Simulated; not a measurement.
A run. Input:

Input:
```yaml
crystal:
  lattice:
    - [6.9161271117, 0.0, 0.0]
    - [0.0, 6.9161271117, 0.0]
    - [0.0, 0.0, 4.0038391865]
  atoms:
    - { symbol: Ga, position: [0.3240318425, 0.6759681575, 0.0] }
    - { symbol: Ga, position: [0.6759681575, 0.3240318425, 0.0] }
    - { symbol: Ga, position: [0.8240318425, 0.8240318425, 0.5] }
    - { symbol: Ga, position: [0.1759681575, 0.1759681575, 0.5] }
    - { symbol: As, position: [0.3178307528, 0.3178307528, 0.0] }
    - { symbol: As, position: [0.6821692472, 0.6821692472, 0.0] }
    - { symbol: As, position: [0.1821692472, 0.8178307528, 0.5] }
    - { symbol: As, position: [0.8178307528, 0.1821692472, 0.5] }
kpoints:
  mp_grid: { grid: [4, 4, 6] }
basis: { xc_grid: 2 }
hamiltonian:
  xc: pbesol
  pseudopotentials: { paw: { folder: ./paw }, kind: paw }
scf:
  occupations: { method: fixed }
output:
  optics: { e_range: [0.0, 15.0], de: 0.05, sigma: 0.1, bands: { spectra_wanted_up_to: 12 eV } }
```

Output (shortened):

```
output.optics: the spectra are integrated over the Brillouin zone by k·p interpolation around the k-points, where levels, occupations, output.optics.sigma and …
Pseudopotential: Ga, paw, valence charge 13
Pseudopotential: As, paw, valence charge 15
Functional definition: PBEsol
Crystal: 8 atoms, lattice volume = 191.515 Å³
Basis set: ecut = 420 eV, 3801 PW (Γ), exchange–correlation on 96×96×54 points (8 copies of the dense FFT grid, shifted against one another)
Bands: 68, of which v1, the nominal top of the filled ones, is band 56 counted from 1 (55 counted from 0)
Symmetry: 16 space group operations
Space group: P42/mnm (ITA 136), of the structure as read, at distance tolerance 5.8e-5 Å
k-points: 24 of 96
SCF iter   1: F=—  HF=-34227.332372 eV  |F-HF|=—  |Δ(HF+E_count)|=         —  Δρ=4.18e-2  dr2=2.02e0  ethr=3.10e-3  ⟨swp⟩=4.9  Hψ=5113  notcnv=0  defer=225
preconditioner: auto → Resta (q_TF=auto, 2.495 Å⁻¹)
SCF iter   2: F=—  HF=-34226.996573 eV  |F-HF|=—  |Δ(HF+E_count)|=   3.36e-1  Δρ=2.25e-2  dr2=6.93e-1  ethr=1.81e-3  ⟨swp⟩=2.0  Hψ=1955  notcnv=0  defer=229
SCF iter   3: F=—  HF=-34226.818628 eV  |F-HF|=—  |Δ(HF+E_count)|=   1.78e-1  Δρ=2.68e-3  dr2=2.01e-2  ethr=6.18e-4  ⟨swp⟩=2.4  Hψ=2048  notcnv=0  defer=226
SCF iter   4: F=—  HF=-34226.811344 eV  |F-HF|=—  |Δ(HF+E_count)|=   7.28e-3  Δρ=1.97e-3  dr2=6.80e-3  ethr=1.79e-5  ⟨swp⟩=2.8  Hψ=2427  notcnv=0  defer=238
SCF iter   5: F=—  HF=-34226.814112 eV  |F-HF|=—  |Δ(HF+E_count)|=   2.77e-3  Δρ=7.72e-4  dr2=1.28e-3  ethr=6.07e-6  ⟨swp⟩=2.0  Hψ=2395  notcnv=0  defer=238
SCF iter   6: F=—  HF=-34226.814874 eV  |F-HF|=—  |Δ(HF+E_count)|=   7.62e-4  Δρ=2.50e-4  dr2=1.09e-4  ethr=1.14e-6  ⟨swp⟩=2.0  Hψ=2876  notcnv=0  defer=238
SCF iter   7: F=—  HF=-34226.814938 eV  |F-HF|=—  |Δ(HF+E_count)|=   6.43e-5  Δρ=4.70e-5  dr2=5.66e-6  ethr=9.71e-8  ⟨swp⟩=2.0  Hψ=2829  notcnv=0  defer=160
SCF iter   8: F=—  HF=-34226.815008 eV  |F-HF|=—  |Δ(HF+E_count)|=   6.96e-5  Δρ=1.36e-5  dr2=3.88e-7  ethr=5.06e-9  ⟨swp⟩=3.0  Hψ=3150  notcnv=0  defer=150
SCF iter  12: F=-34226.815009 eV  HF=-34226.815009 eV  |F-HF|=2.18e-11  |Δ(HF+E_count)|=  1.67e-10  Δρ=6.05e-8  dr2=8.70e-12  ethr=1.00e-12  ⟨swp⟩=8.4  Hψ=6939  notcnv=0
SCF 1 converged in 12 iterations: F = -34226.815009 eV  dr2 = 8.70e-12
NSCF: frozen V_eff on 24 k-points
Optics k sum: 0 of 24 k-points
Optics k sum: 2 of 24 k-points
Optics k sum: 3 of 24 k-points
Optics k sum: 4 of 24 k-points
Optics k sum: 5 of 24 k-points
Optics k sum: 6 of 24 k-points
Optics k sum: 8 of 24 k-points
Optics k sum: 9 of 24 k-points
Optics k sum: 10 of 24 k-points
Optics k sum: 11 of 24 k-points
Optics k sum: 12 of 24 k-points
Optics k sum: 14 of 24 k-points
Optics k sum: 15 of 24 k-points
Optics k sum: 16 of 24 k-points
Optics k sum: 17 of 24 k-points
Optics k sum: 18 of 24 k-points
Optics k sum: 20 of 24 k-points
Optics k sum: 21 of 24 k-points
Optics k sum: 22 of 24 k-points
Optics k sum: 23 of 24 k-points
Optics k sum: 24 of 24 k-points
Optics k sum: 0 of 24 k-points
Optics k sum: 2 of 24 k-points
Optics k sum: 3 of 24 k-points
Optics k sum: 4 of 24 k-points
Optics k sum: 5 of 24 k-points
Optics k sum: 6 of 24 k-points
Optics k sum: 8 of 24 k-points
Optics k sum: 9 of 24 k-points
Optics k sum: 10 of 24 k-points
Optics k sum: 11 of 24 k-points
Optics k sum: 12 of 24 k-points
Optics k sum: 14 of 24 k-points
Optics k sum: 15 of 24 k-points
Optics k sum: 16 of 24 k-points
Optics k sum: 17 of 24 k-points
Optics k sum: 18 of 24 k-points
Optics k sum: 20 of 24 k-points
Optics k sum: 21 of 24 k-points
Optics k sum: 22 of 24 k-points
Optics k sum: 23 of 24 k-points
Optics k sum: 24 of 24 k-points
output.optics: what the bands over the 105 summed would add to eps1, eps2 and the energy-loss function is held between a lower and an upper bound (8 Lanczos …
SCF converged after 12 iterations
Free energy (F): -34226.815009 eV
Harris-Foulkes:  -34226.815009 eV  (|F-HF|=2.18e-11)
Internal energy: -34226.815009 eV  (E = F + TS)
E sigma→0 (E₀):  -34226.815009 eV
Fermi energy:    7.077464 eV
--- Per-component energies (eV) ---
  E_band       = -1369.866618
  E_kinetic    = 838.811135
  E_local      = -15461.088646  (includes V_loc(G=0)·N_el)
  E_nonlocal   = -1936.931044
  E_hartree    = 8893.780940
  E_xc         = -531.022313
  E_vxc        = -518.785933  (∫ρ·V_xc dr)
  E_paw        = -15691.816266  (= ΣΔE_a)
  E_vpaw       = -2079.433071  (= ΣTr[D̂ρ^β])
  E_aug_tail   = -0.000804  (compensation charges beyond the density's cutoff)
  E_ewald      = -10345.865649
  E_core_change = 7.317637  (= ΣΔE_core)
  E_smearing   =  0.000000  (= −TS)
  E_closure    =  0.000000  (closes the sum)
  Σ components = -34226.815009   (vs F -34226.815009, Δ=0.00e0)
  [band-id]    e_kinetic+e_local+e_nonlocal+2·e_hartree+e_vxc+e_vpaw+e_augmentation_tail = -1369.866483   (vs E_band -1369.866618, Δ=1.35e-4)
--- Band table (eV; the first three rows and the last of 24) ---
  k-point 0: bands = ["-28.0597", "-28.0590", "-28.0587", "-28.0587", "-28.0558", "-28.0552", "-28.0544", "-28.0544", "-28.0539", "-28.0533", "-28.0533", "-28.0530", "-28.0451", "-28.0450", "-28.0439", "-28.0439", "-28.0405", "-28.0400", "-28.0400", …
  k-point 1: bands = ["-28.0598", "-28.0592", "-28.0588", "-28.0588", "-28.0555", "-28.0550", "-28.0544", "-28.0544", "-28.0539", "-28.0531", "-28.0530", "-28.0530", "-28.0450", "-28.0449", "-28.0438", "-28.0438", "-28.0405", "-28.0401", "-28.0401", …
  k-point 2: bands = ["-28.0599", "-28.0596", "-28.0590", "-28.0590", "-28.0548", "-28.0545", "-28.0543", "-28.0543", "-28.0537", "-28.0532", "-28.0523", "-28.0523", "-28.0447", "-28.0447", "-28.0437", "-28.0437", "-28.0404", "-28.0402", "-28.0402", …
  k-point 23: bands = ["-28.0599", "-28.0599", "-28.0593", "-28.0593", "-28.0544", "-28.0544", "-28.0542", "-28.0542", "-28.0535", "-28.0535", "-28.0520", "-28.0520", "-28.0446", "-28.0446", "-28.0437", "-28.0437", "-28.0403", "-28.0403", "-28.0402", …
```

Cost: roughly 5 core-minutes on shared cores.

Space group P4_2/mnm. The start of the workflow was typed in or built on a structure type; neither database checked (COD, Materials Project) lists it. It is not the phase usual at ambient conditions (space group No. 216). The cell was relaxed with PBEsol under the symmetry of its start; of distortions, only those at the zone centre were tested. The volume moved by 16 % from the start of the relaxation. Scalar-relativistic: spin–orbit coupling is off unless named, which matters more the heavier the elements.

Potentials: the earlier of the program's two PAW sets. The files were generated under PBE; for other functionals the program regenerates the frozen cores, and for LDA and PBEsol the local potential too.

The program is a plane-wave DFT code.
